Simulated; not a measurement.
TmH and its competing phases

Theory: DFT PBE, scalar-relativistic, plane waves, PAW, and for the lanthanide a 4f-in-core norm-conserving potential. All cells share a 690 eV cutoff and Γ-centred k meshes spaced at most about 0.3 Å⁻¹ (about 0.25 or finer for metals, 2π included). No spin polarisation.

Formation energies are uncorrected and refer to the elements' standard structures at the same level (H₂ as a molecule).

Temperature and zero-point effects are left out. With hydrogen, zero-point motion can shift formation energies by some tens of meV/atom.

The competitors are the elements and 2 reference phases of this chemical system (from databases or known types: TmH2, TmH3), relaxed at the same level; other known phases may be missing.

The candidate was reached from: BaS type (Fm-3m).

```
Tm H
1.0
     0.00000    2.41556    2.41556
     2.41556    0.00000    2.41556
     2.41556    2.41556    0.00000
Tm H
1 1
Direct
  0.00000 0.00000 0.00000
  0.50000 0.50000 0.50000
```

Question: Is it stable, and against what?

Answer: Not stable. Its formation energy is -0.313 eV/atom. The lowest competing mixture at this composition is this:

```json
{"phase": "Tm", "space group": "-", "source": "element", "share of atoms": "0.2500", "ΔE_f (eV/atom)": "0.000"}
{"phase": "TmH2", "space group": "Fm-3m (No. 225)", "source": "Materials Project", "share of atoms": "0.7500", "ΔE_f (eV/atom)": "-0.686"}
```

The mixture lies at -0.515 eV/atom, and the candidate lies 0.20 eV/atom above it. The candidate matches no cell in the subsets of the Crystallography Open Database and the Materials Project at hand. The margin is far too high for a likely synthesis. It has the rock salt type.

The lanthanide is trivalent by construction, without f bands, f moments or other valences. The reference runs of the other elements, and any phases without the lanthanide, used 420 eV, which shifts energies against them by under 10 meV/atom. The lanthanide's reference is the lowest of its hcp, dhcp and fcc cells.
